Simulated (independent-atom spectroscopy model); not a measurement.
# Electron backscattering and penetration of Y₄Si₅Rh₉

Material: Y₄Si₅Rh₉, density 8.044 g/cm³ (from a DFT-relaxed cell). Monte Carlo simulation with 6000 electron tracks, free-atom Dirac elastic cross sections and the Joy-Luo stopping power; no straggling, secondaries or channelling.

Input settings:

```yaml
task: "sem"
elements: ["Y", "Si", "Rh"]
counts: [4, 5, 9]
density: 8.044   # g/cm^3
beam_energy: [5, 10, 30]   # keV
tilt: 70   # deg
```

Beam tilt 70° from the normal.

| beam (keV) | backscatter coefficient | mean exit energy / beam energy | depth holding 99 % of tracks (nm) | median deposition depth (nm) | radius holding 90 % of exits (nm) |
| --- | --- | --- | --- | --- | --- |
| 5 | 0.61 | 0.80 | 110 | 25 | 66 |
| 10 | 0.61 | 0.82 | 330 | 80 | 190 |
| 30 | 0.64 | 0.84 | 2000 | 500 | 1100 |

Run: 1.1 s of CPU time on 1 thread of Intel(R) Xeon(R) Processor @ 2.60GHz (shared host), peak memory 0.87 GiB.
